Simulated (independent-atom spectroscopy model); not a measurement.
## Angle-resolved photoemission from 4.2 nm SnO₂ on SrTiO₃

Model calculation of the angle-resolved photoelectron peak ratio of a uniform film on a substrate, with effective attenuation lengths from TPP-2M inelastic mean free paths (nominal band gaps) corrected for elastic scattering by the single-scattering albedo, Dirac-Hartree-Slater cross sections, magic-angle geometry in the dipole approximation. Angles are from the surface normal. Film SnO₂ (6.46 g/cm³) on SrTiO₃ (5.12 g/cm³), photon energy 1253.6 eV, peaks Sn 3d5/2 (film) and Ti 2p3/2 (substrate).

Attenuation lengths: 1.22 nm for the film peak in the film, 1.26 nm for the substrate peak in the film and 1.37 nm in the substrate.

The ratio is R = R∞·[1 − exp(−d/(L_f cos θ))]/exp(−d/(L_s cos θ)), with L_f and L_s the first two lengths and R∞ = 3.884 the ratio of the bulk signals, which holds the third.

```
emission angle (°)  film/substrate ratio
                 0                   104
                10                   110
                20                   130
                30                   177
                40                   295
```
